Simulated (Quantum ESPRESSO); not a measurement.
```
KAs4ClO6
1.0
    5.25328     0.00000     0.00000
   -2.62664     4.54947     0.00000
    0.00000     0.00000     8.94579
K As Cl O
1 4 1 6
Direct
  0.00000   0.00000   0.50000
  0.66667   0.33333   0.79555
  0.33333   0.66667   0.20445
  0.33333   0.66667   0.79555
  0.66667   0.33333   0.20445
  0.00000   0.00000   0.00000
  0.00000   0.50000   0.68585
  0.00000   0.50000   0.31415
  0.50000   0.00000   0.68585
  0.50000   0.00000   0.31415
  0.50000   0.50000   0.68585
  0.50000   0.50000   0.31415
```
Geometry: a computed entry of the Materials Project; it was not checked against measured cells. It is KAs4ClO6 in P6/mmm; whether this form has been observed was not checked. Stability against distortions was not tested. Forces on the atoms reach 0.63 eV/Å at this level.

A lattice sum over point charges, one formal value an element (K +1, As +3, Cl -1, O -2), with no Sternheimer factor, costs far less than a self-consistent run. Taken along the main axis of each site's self-consistent tensor, it gives:

```
site                   V along that axis, point charges (a.u.)
---------------------  ---------------------------------------
K (atom 1)                                               0.056
As (atoms 2, 3, 4, 5)                                   -0.013
Cl (atom 6)                                             -0.063
```

Problem. How do the values of the PAW reconstruction of the field gradient on a scalar-relativistic PBE ground state (a modified build of Quantum ESPRESSO, JTH datasets) compare?

Solution. 
| site | Vzz, PAW (a.u.) | PAW over point charges |
|---|---|---|
| K | 0.111 | 2.0 |
| As | -2.312 | 180 |
| Cl | -0.021 | 0.3 |
  Cores are frozen. Against all-electron runs on small test molecules, this scheme's |Vzz| missed by +10 % on K, −8 % on As, −3 to −9 % on Cl, −2 to +6 % on O.
